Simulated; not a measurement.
BeMo2 (cubic Laves (MgCu2 type), space group No. 227), a = b = c = 7.169 Å, α = β = γ = 90.00°; the cell used has 6 atoms.

This is the PBEsol-relaxed structure.

**Question.** All from DFT-PBEsol with PAW potentials, unless another level is named. Predict the Poisson's ratio.

**Answer.** 0.41.

**Question.** Predict the elastic constants (relaxed ions, GPa).

**Answer.** C11 = 200, C12 = 163, C44 = 54.1.

Space group Fd-3m (cubic Laves (MgCu2 type)). A made-up cell: these elements were put on the sites of a structure type; neither database checked (COD, Materials Project) lists it. Whether it is the stable phase at ambient conditions was not checked. The PBEsol relaxation kept the symmetry of its start; phonons show weakly imaginary modes. The run is not spin-polarised. As this level gives no gap, shear constants depend on the k-mesh and smearing (Fermi–Dirac, 0.1 eV here).

Potentials: the earlier of the program's two PAW sets. The files were generated under PBE; for other functionals the program regenerates the frozen cores, and for LDA and PBEsol the local potential too.
